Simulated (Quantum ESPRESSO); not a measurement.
**KNaMg₂F₆ (changed cell): field gradients at the nuclei**

```
CELL_PARAMETERS angstrom
      3.96750     0.00000     0.00000
      0.00000     3.96750     0.00000
      0.00000     0.00000     8.15477
ATOMIC_POSITIONS crystal
  K  0.50000 0.50000 0.50000
  Na 0.50000 0.50000 0.00000
  Mg 0.00000 0.00000 0.24581
  Mg 0.00000 0.00000 0.75419
  F  0.50000 0.00000 0.24272
  F  0.50000 0.00000 0.75728
  F  0.00000 0.50000 0.24272
  F  0.00000 0.50000 0.75728
  F  0.00000 0.00000 0.00000
  F  0.00000 0.00000 0.50000
```
The cell was made here from a computed Materials Project entry: strained by +2 % along the unique axis and by -1 % across it, atoms relaxed (PBE without dispersion, pw.x of a modified build of Quantum ESPRESSO, symmetry kept). The parent is KNaMg2F6 in P4/mmm; whether this form has been observed was not checked. Stability against distortions was not tested.

Principal values are ordered |Vxx| ≤ |Vyy| ≤ |Vzz|, η = (Vxx − Vyy)/Vzz, and C_Q = eQVzz/h is given by its size. Cores are frozen. Against all-electron runs on small test molecules, this scheme's |Vzz| missed by −6 to +4 % (−29 % in KF) on F. Mg had no test against all-electron runs.

Quadrupole moments taken as inputs (sizes, barn, from the tables of PySCF and pymatgen): ³⁹K 0.0585, ²³Na 0.104, ²⁵Mg 0.199.

Question: What do the calculations give at each independent site (field gradients by the PAW reconstruction of the field gradient on a scalar-relativistic PBE ground state (Quantum ESPRESSO, JTH datasets), 30 Ha, k-mesh 6×6×3 through Γ)?

Answer: 
| site | site symmetry | Vzz (10²¹ V/m²) | η_Q | ∣C_Q∣ (MHz) |
|---|---|---|---|---|
| K (atom 1) | 4/mmm | under 0.2 | – | under 0.27 (³⁹K) |
| Na (atom 2) | 4/mmm | under 0.2 | – | under 0.49 (²³Na) |
| Mg (atoms 3, 4) | 4mm | 0.66 | 0.00 | 3.20 (²⁵Mg) |
| F1 (atoms 5, 6, 7, 8) | 2mm | 4.11 | 0.10 | – |
| F2 (atom 9) | 4/mmm | 3.71 | 0.00 | – |
| F3 (atom 10) | 4/mmm | 4.81 | 0.00 | – |
